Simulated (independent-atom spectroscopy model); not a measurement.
# X-ray reflectivity of MgF₂ / MoSe₂ / HfN / Si

Simulated: specular X-ray reflectivity by Parratt recursion with Névot-Croce roughness and Henke factors; no beam divergence or background; θ is the grazing angle of incidence, not 2θ. Photon energy 6930.3 eV; layers from the top.

```tsv
layer	density (g/cm³)	thickness (nm)	roughness of its top (nm)
MgF₂	2.71	9.92	0.87
MoSe₂	5.96	9.57	0.92
HfN	13.48	43.7	0.84
Si	2.33	substrate	0.84
```

```tsv
θ (°)	log₁₀ R
0.07	0.00
0.09	0.00
0.11	-0.01
0.13	-0.01
0.15	-0.01
0.17	-0.01
0.19	-0.01
0.21	-0.01
0.23	-0.02
0.25	-0.02
0.27	-0.03
0.29	-0.04
0.31	-0.05
0.33	-0.08
0.35	-0.12
0.37	-0.18
0.39	-0.25
0.41	-0.29
0.43	-0.30
0.45	-0.31
0.47	-0.35
0.49	-0.43
0.51	-0.57
0.53	-0.73
0.55	-0.86
0.57	-0.92
0.59	-1.03
0.61	-1.02
0.63	-1.15
0.65	-1.36
0.67	-1.33
0.69	-1.55
0.71	-2.06
0.73	-2.04
0.75	-1.99
0.77	-2.24
0.79	-2.85
0.81	-2.71
0.83	-2.23
0.85	-2.23
```

The reflectivity stays below one half from 0.43° on. Away from its ends the grid shows 3 minima deeper than 0.02 in log₁₀ R, and log₁₀ R is -2.2 at 0.85°.
